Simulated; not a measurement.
A run. Input:

Input:
```yaml
crystal:
  lattice:
    - [4.0245450329, 0.0, 0.0]
    - [0.0, 4.0245450329, 0.0]
    - [0.0, 0.0, 4.0245450329]
  atoms:
    - { symbol: K, position: [0.0, 0.0, 0.0] }
    - { symbol: Ta, position: [0.5, 0.5, 0.5] }
    - { symbol: O, position: [0.0, 0.5, 0.5] }
    - { symbol: O, position: [0.5, 0.5, 0.0] }
    - { symbol: O, position: [0.5, 0.0, 0.5] }
kpoints:
  mp_grid: { grid: [7, 7, 7] }
basis: { xc_grid: 2 }
hamiltonian:
  xc: pbe
  pseudopotentials: { kind: paw }
scf:
  occupations: { method: gaussian, width: 0.01 }
relax:
  f_tol: 0.01
  max_steps: 60
  cell: { stress_tol: 0.015 }
output: { eigenvalues: true }
```

Output (shortened):

```
Pseudopotential: K, paw, valence charge 9
Pseudopotential: Ta, paw, valence charge 13
Pseudopotential: O, paw, valence charge 6
Functional definition: PBE
Crystal: 5 atoms, lattice volume = 65.185 Å³
Basis set: ecut = 420 eV, 1309 PW (Γ), exchange–correlation on 54×54×54 points (8 copies of the dense FFT grid, shifted against one another)
Bands: 25, of which v1, the nominal top of the filled ones, is band 20 counted from 1 (19 counted from 0)
Symmetry: 48 space group operations
Space group: Pm-3m (ITA 221), of the structure as read, at distance tolerance 4.0e-5 Å
k-points: 20 of 343
SCF iter   1: F=—  HF=-13178.227786 eV  |F-HF|=—  |Δ(HF+E_count)|=         —  Δρ=1.04e-3  dr2=2.39e-4  ethr=1.77e-3  ⟨swp⟩=6.4  Hψ=2504  notcnv=0
preconditioner: auto → Resta (q_TF=auto, 2.515 Å⁻¹)
SCF iter   2: F=—  HF=-13178.228268 eV  |F-HF|=—  |Δ(HF+E_count)|=   4.82e-4  Δρ=5.22e-4  dr2=6.26e-5  ethr=5.98e-7  ⟨swp⟩=2.0  Hψ=1132  notcnv=0  defer=19
SCF iter   3: F=—  HF=-13178.229553 eV  |F-HF|=—  |Δ(HF+E_count)|=   1.29e-3  Δρ=2.61e-4  dr2=1.48e-5  ethr=1.56e-7  ⟨swp⟩=2.4  Hψ=832  notcnv=0  defer=19
SCF iter   4: F=—  HF=-13178.229607 eV  |F-HF|=—  |Δ(HF+E_count)|=   5.44e-5  Δρ=3.32e-5  dr2=9.15e-7  ethr=3.71e-8  ⟨swp⟩=2.1  Hψ=789  notcnv=0  defer=19
SCF iter   5: F=—  HF=-13178.229608 eV  |F-HF|=—  |Δ(HF+E_count)|=   2.34e-7  Δρ=1.25e-5  dr2=1.06e-7  ethr=2.29e-9  ⟨swp⟩=2.1  Hψ=735  notcnv=0  defer=19
SCF iter   6: F=-13178.229608 eV  HF=-13178.229608 eV  |F-HF|=2.47e-9  |Δ(HF+E_count)|=   1.49e-9  Δρ=3.12e-6  dr2=5.61e-9  ethr=2.50e-10  ⟨swp⟩=7.3  Hψ=1889  notcnv=0
SCF 1 converged in 6 iterations: F = -13178.229608 eV  dr2 = 5.61e-9
relax step   1: F+E_penalty+E_count = -13178.22960770 eV  Δ(F+E_penalty+E_count) = +0.000e0 eV  max|allowed force component| = 0.0 eV/Å  Δτ_max = 0.0000 Å  P = -0.020 GPa  Ω = 65.185 Å³  (6 SCF iters, dr2 threshold 1.00e-7 eV, accepted)
Crystal: 5 atoms, lattice volume = 65.177 Å³
iter 1 solved again at ethr=3.77e-10 eV; its pass at ethr=3.10e-3 eV (dr2=1.51e-7 eV) is discarded
SCF iter   1: F=—  HF=-13178.228485 eV  |F-HF|=—  |Δ(HF+E_count)|=         —  Δρ=2.16e-5  dr2=1.39e-7  ethr=3.77e-10  ⟨swp⟩=2.0  Hψ=2641  notcnv=0
preconditioner: auto → Resta (q_TF=auto, 2.515 Å⁻¹)
SCF iter   2: F=—  HF=-13178.229636 eV  |F-HF|=—  |Δ(HF+E_count)|=   1.15e-3  Δρ=1.79e-5  dr2=1.25e-7  ethr=3.46e-10  ⟨swp⟩=3.0  Hψ=1138  notcnv=0
SCF iter   3: F=—  HF=-13178.229636 eV  |F-HF|=—  |Δ(HF+E_count)|=   1.62e-8  Δρ=7.57e-6  dr2=1.10e-8  ethr=3.12e-10  ⟨swp⟩=2.0  Hψ=764  notcnv=0
SCF iter   4: F=—  HF=-13178.229636 eV  |F-HF|=—  |Δ(HF+E_count)|=   3.13e-9  Δρ=3.73e-6  dr2=3.02e-9  ethr=2.74e-11  ⟨swp⟩=2.6  Hψ=778  notcnv=0
SCF iter   5: F=-13178.229636 eV  HF=-13178.229636 eV  |F-HF|=2.55e-11  |Δ(HF+E_count)|=   1.49e-9  Δρ=5.20e-7  dr2=1.20e-10  ethr=2.41e-12  ⟨swp⟩=4.0  Hψ=1667  notcnv=0
SCF 2 converged in 5 iterations: F = -13178.229636 eV  dr2 = 1.20e-10
relax step   2: F+E_penalty+E_count = -13178.22963609 eV  Δ(F+E_penalty+E_count) = -2.840e-5 eV  max|allowed force component| = 0.0 eV/Å  Δτ_max = 0.0000 Å  P = +0.005 GPa  Ω = 65.177 Å³  energy of the carried Pulay correction = +2.802e-5 eV  (5 SCF iters, …
Crystal: 5 atoms, lattice volume = 65.177 Å³
iter 1 solved again at ethr=1.23e-8 eV; its pass at ethr=3.10e-3 eV (dr2=4.90e-6 eV) is discarded
SCF iter   1: F=—  HF=-13178.228352 eV  |F-HF|=—  |Δ(HF+E_count)|=         —  Δρ=2.47e-5  dr2=1.72e-7  ethr=1.23e-8  ⟨swp⟩=3.3  Hψ=3969  notcnv=0
preconditioner: auto → Resta (q_TF=auto, 2.515 Å⁻¹)
SCF iter   2: F=—  HF=-13178.229500 eV  |F-HF|=—  |Δ(HF+E_count)|=   1.15e-3  Δρ=1.91e-5  dr2=1.84e-7  ethr=4.31e-10  ⟨swp⟩=3.0  Hψ=1106  notcnv=0
SCF iter   3: F=—  HF=-13178.229500 eV  |F-HF|=—  |Δ(HF+E_count)|=   2.72e-8  Δρ=9.52e-6  dr2=3.11e-8  ethr=4.31e-10  ⟨swp⟩=2.1  Hψ=567  notcnv=0
SCF iter   4: F=—  HF=-13178.229500 eV  |F-HF|=—  |Δ(HF+E_count)|=  6.73e-10  Δρ=6.13e-6  dr2=1.06e-8  ethr=7.78e-11  ⟨swp⟩=1.0  Hψ=500  notcnv=0
SCF iter   5: F=—  HF=-13178.229500 eV  |F-HF|=—  |Δ(HF+E_count)|=   2.74e-9  Δρ=8.81e-7  dr2=1.77e-10  ethr=2.65e-11  ⟨swp⟩=2.3  Hψ=664  notcnv=0
SCF iter   6: F=—  HF=-13178.229500 eV  |F-HF|=—  |Δ(HF+E_count)|=  6.55e-11  Δρ=5.61e-7  dr2=8.93e-11  ethr=1.00e-12  ⟨swp⟩=1.0  Hψ=500  notcnv=0
SCF iter   7: F=—  HF=-13178.229500 eV  |F-HF|=—  |Δ(HF+E_count)|=  1.64e-11  Δρ=2.62e-7  dr2=1.90e-11  ethr=1.00e-12  ⟨swp⟩=1.0  Hψ=500  notcnv=0
SCF iter   8: F=-13178.229500 eV  HF=-13178.229500 eV  |F-HF|=3.64e-12  |Δ(HF+E_count)|=  5.46e-12  Δρ=1.13e-7  dr2=3.64e-12  ethr=1.00e-12  ⟨swp⟩=5.0  Hψ=1936  notcnv=0
SCF 3 converged in 8 iterations: F = -13178.229500 eV  dr2 = 3.64e-12
relax step   3: F+E_penalty+E_count = -13178.22950046 eV  Δ(F+E_penalty+E_count) = +1.356e-4 eV  max|allowed force component| = 0.0 eV/Å  Δτ_max = 0.0000 Å  P = +0.004 GPa  Ω = 65.177 Å³  stress off target by 3.90e-3 GPa  SCF on the basis re-selected at this …
basis re-selected at this cell: Δ(F+E_penalty+E_count) = +1.356e-4 eV, ΔP = -0.001 GPa vs the last step
the relaxation is at rest under the 48 symmetry operations that the run kept from its start: a minimum is not shown …
SCF converged after 8 iterations
Free energy (F): -13178.229500 eV
Harris-Foulkes:  -13178.229500 eV  (|F-HF|=3.64e-12)
Internal energy: -13178.229500 eV  (E = F + TS)
E sigma→0 (E₀):  -13178.229500 eV
Fermi energy:    9.474294 eV
--- Per-component energies (eV) ---
  E_band       = -266.624195
  E_kinetic    = 1143.463099
  E_local      = -2256.027348  (includes V_loc(G=0)·N_el)
  E_nonlocal   = 170.020246
  E_hartree    = 788.259301
  E_xc         = -575.381505
  E_vxc        = -651.892387  (∫ρ·V_xc dr)
  E_paw        = -9652.523472  (= ΣΔE_a)
  E_vpaw       = -248.713809  (= ΣTr[D̂ρ^β])
  E_aug_tail   = 0.007418  (compensation charges beyond the density's cutoff)
  E_ewald      = -2796.047239
  E_smearing   =  0.000000  (= −TS)
  E_closure    =  0.000000  (closes the sum)
  Σ components = -13178.229500   (vs F -13178.229500, Δ=0.00e0)
  [band-id]    e_kinetic+e_local+e_nonlocal+2·e_hartree+e_vxc+e_vpaw+e_augmentation_tail = -266.624180   (vs E_band -266.624195, Δ=1.52e-5)
--- Forces (eV/Å), atoms counted from 1 ---
  atom   1  K      0.00000000     0.00000000     0.00000000
  atom   2  Ta     0.00000000     0.00000000     0.00000000
  atom   3  O      0.00000000     0.00000000     0.00000000
  atom   4  O      0.00000000     0.00000000     0.00000000
  atom   5  O      0.00000000     0.00000000     0.00000000
  max |Σ_I F_I| component: 0.0 eV/Å
--- Stress (GPa, compression-positive) ---
        0.003900       0.000000       0.000000
        0.000000       0.003900       0.000000
        0.000000       0.000000       0.003900
  P = ⅓ Tr σ = 0.0039 GPa (0.039 kbar)
--- Band table (eV; the first three rows and the last of 20) ---
  k-point 0: bands = ["-59.2282", "-25.7108", "-25.7108", "-25.7108", "-18.9086", "-9.0083", "-8.3243", "-8.3243", "-2.4510", "-2.4510", "-2.4510", "6.0057", "6.0057", "6.0057", "7.4111", "7.4111", "7.4111", "7.7999", "7.7999", "7.7999", "10.5824", "10.5824", …
  k-point 1: bands = ["-59.2281", "-25.7257", "-25.7102", "-25.7102", "-18.9042", "-8.9537", "-8.3204", "-8.2228", "-2.4443", "-2.4443", "-2.4272", "5.5211", "5.9887", "5.9887", "7.1150", "7.1150", "7.2842", "7.3251", "7.7083", "7.7083", "10.6090", "11.1675", …
  k-point 2: bands = ["-59.2280", "-25.7590", "-25.7089", "-25.7089", "-18.8942", "-8.8999", "-8.3115", "-7.8928", "-2.4294", "-2.4294", "-2.3735", "4.2610", "5.9549", "5.9549", "6.5579", "6.5579", "6.6840", "7.1413", "7.6328", "7.6328", "10.6702", "12.2966", …
  k-point 19: bands = ["-59.2273", "-25.7782", "-25.7781", "-25.7781", "-18.8606", "-7.5752", "-7.5191", "-7.5191", "-2.6576", "-2.6576", "-2.6201", "3.1503", "3.3131", "3.3131", "4.6060", "4.6850", "4.6850", "8.3156", "8.3156", "8.3661", "14.4435", …
--- Relaxed structure (2 steps of the walk, 2 accepted, 1 SCFs on fresh bases) ---
  F+E_penalty+E_count = -13178.22950046 eV   max|allowed force component| = 0.0 eV/Å   (the final SCF, on the basis selected at the relaxed cell)
  cell:  # Å, volume = 65.1771 Å³
    - [4.024374024525478, 0.0, 0.0]
    - [0.0, 4.024374024525478, 0.0]
    - [0.0, 0.0, 4.024374024525478]
  atoms:
    - { symbol: K, position: [0.0, 0.0, 0.0] }
    - { symbol: Ta, position: [0.5, 0.5, 0.5] }
    - { symbol: O, position: [0.0, 0.5, 0.5] }
    - { symbol: O, position: [0.5, 0.5, 0.0] }
    - { symbol: O, position: [0.5, 0.0, 0.5] }
```

Cost: roughly 8 core-seconds on shared cores.

The PBE relaxation kept the symmetry of its start. No spin polarisation was allowed. Scalar-relativistic: spin–orbit coupling is off unless named, which matters more the heavier the elements.

Potentials: the later of the program's two PAW sets.

The program is a plane-wave DFT code.
